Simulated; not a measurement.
Relaxed-ion elastic tensor of GaN (zinc blende, space group No. 216) in GPa (Voigt order), PBEsol in a plane-wave PAW code; density 6.11 g/cm³, 11.38 Å³ per atom.

|  | 1 | 2 | 3 | 4 | 5 | 6 |
|---|---|---|---|---|---|---|
| 1 | 270 | 147 | 147 | 0.0 | 0.0 | 0.0 |
| 2 | 147 | 270 | 147 | 0.0 | 0.0 | 0.0 |
| 3 | 147 | 147 | 270 | 0.0 | 0.0 | 0.0 |
| 4 | 0.0 | 0.0 | 0.0 | 152 | 0.0 | 0.0 |
| 5 | 0.0 | 0.0 | 0.0 | 0.0 | 152 | 0.0 |
| 6 | 0.0 | 0.0 | 0.0 | 0.0 | 0.0 | 152 |

Question: Is the crystal mechanically stable?

Answer: Yes: the smallest eigenvalue of C is 123 GPa.

Question: Work out the Voigt, Reuss and Hill averages.

Answer: K_V = 188, K_R = 188, K_H = 188; G_V = 116, G_R = 95.7, G_H = 106 GPa.

Question: Give Young's modulus, Poisson's ratio, Pugh's ratio and the universal anisotropy index.

Answer: E = 9KG/(3K + G) = 267 GPa; ν = 0.26; K/G = 1.78 (near the Pugh limit of 1.75, no verdict); A_U = 5G_V/G_R + K_V/K_R − 6 = 1.04.

Question: Estimate the sound speeds and the Debye temperature.

Answer: v_l = √((K + 4G/3)/ρ) = 7340 m/s, v_t = √(G/ρ) = 4160 m/s, mean 4630 m/s; Θ = (h/k)(3n/4πV)^(1/3) v_m = 612 K.

Question: Give the Zener ratio and Young's modulus along [100], [110] and [111].

Answer: A = 2C44/(C11 − C12) = 2.46; 1/E = S11 − 2(S11 − S12 − S44/2)Γ with Γ = 0, 1/4, 1/3 gives 167, 278, 359 GPa.

Space group F-43m (zinc blende). Symmetry was held in the PBEsol relaxation.

Potentials: the earlier of the program's two PAW sets. The files were generated under PBE; for other functionals the program regenerates the frozen cores, and for LDA and PBEsol the local potential too.
